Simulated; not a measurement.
AlOs (CsCl type, Pm-3m) at seven volumes, DFT-PBEsol with PAW potentials, scaled uniformly. One row is withheld.

```csv
V (Å³/atom),P (GPa)
12.193,29.16
12.595,17.82
12.997,?
13.399,0.00
13.801,-6.96
14.203,-12.88
14.605,-17.91
```

### Question
Fit the shown pressures and predict the withheld one.

### Answer
P = (3/2)B₀(x^(7/2) − x^(5/2))[1 + (3/4)(B′ − 4)(x − 1)] with x = (V₀/V)^(2/3). Least squares on the six rows gives V₀ = 13.399 Å³/atom, B₀ = 251 GPa, B′ = 4.40. At V = 12.997, x = 1.0205 and P = 8.18 GPa. The run itself gave 8.19 GPa.

The starting cell was generated by putting these elements on the sites of a structure type, not taken from a measured structure; CsCl-type AlOs is a known intermetallic. Whether it is the stable phase at ambient conditions was not checked. The PBEsol relaxation kept the symmetry of its start; of distortions, only those at the zone centre were tested. No spin polarisation was allowed. Scalar-relativistic: spin–orbit coupling is off unless named, which matters more the heavier the elements.

Potentials: the earlier of the program's two PAW sets. The files were generated under PBE; for other functionals the program regenerates the frozen cores, and for LDA and PBEsol the local potential too.
